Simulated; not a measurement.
Infrared lines of transverse zone-centre modes from the unnamed program at the PBEsol level (PAW):

```csv
ω (cm⁻¹),relative intensity
291,34
362,100
403,49
```

Task: Which of these materials gives this?
A) CoSi, P2_13 (Co on 4a, Si on 4a)
B) Zr3N4, I-43d (N on 16c, Zr on 12a)
C) BN, P6_3mc (Pearson symbol hP12)
D) TaSi2, P6_222 (Si on 6j, Ta on 3d)

Result: B, Zr3N4, I-43d (N on 16c, Zr on 12a)

The PBEsol relaxation kept the symmetry of its start. The run is not spin-polarised.

Potentials: the later of the program's two PAW sets.
